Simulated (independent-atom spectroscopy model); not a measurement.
# X-ray reflectivity of Cr / Si

Model calculation of the specular X-ray reflectivity by Parratt recursion with Névot-Croce roughness and Henke factors; no beam divergence or background; θ is the grazing angle of incidence, not 2θ. Photon energy 8047.8 eV; layers from the top.

```
layer  density (g/cm³)  thickness (nm)  roughness of its top (nm)
   Cr             6.82            17.7                       0.81
   Si             2.33       substrate                       0.16
```

(θ (°), log₁₀ R): (0.100, -0.03), (0.150, -0.04), (0.200, -0.06), (0.250, -0.09), (0.300, -0.14), (0.350, -0.27), (0.400, -0.73), (0.450, -1.63), (0.500, -1.28), (0.550, -1.55), (0.600, -2.49), (0.650, -2.42), (0.700, -2.06), (0.750, -2.24), (0.800, -2.99), (0.850, -3.63), (0.900, -2.79), (0.950, -2.73), (1.000, -3.10), (1.050, -4.48), (1.100, -3.72), (1.150, -3.27), (1.200, -3.32), (1.250, -3.80), (1.300, -4.81), (1.350, -3.98), (1.400, -3.72), (1.450, -3.84), (1.500, -4.30), (1.550, -4.66), (1.600, -4.26), (1.650, -4.13), (1.700, -4.26), (1.750, -4.60), (1.800, -4.72), (1.850, -4.53), (1.900, -4.48), (1.950, -4.60), (2.000, -4.80), (2.050, -4.86), (2.100, -4.78), (2.150, -4.77), (2.200, -4.87), (2.250, -4.99), (2.300, -5.03), (2.350, -5.01), (2.400, -5.03), (2.450, -5.10), (2.500, -5.17), (2.550, -5.20), (2.600, -5.21), (2.650, -5.24), (2.700, -5.30), (2.750, -5.35), (2.800, -5.38), (2.850, -5.41), (2.900, -5.44), (2.950, -5.48), (3.000, -5.52), (3.050, -5.55)

The reflectivity stays below one half from 0.4° on. Away from its ends the grid shows 8 minima deeper than 0.02 in log₁₀ R, and log₁₀ R is -5.6 at 3.05°.
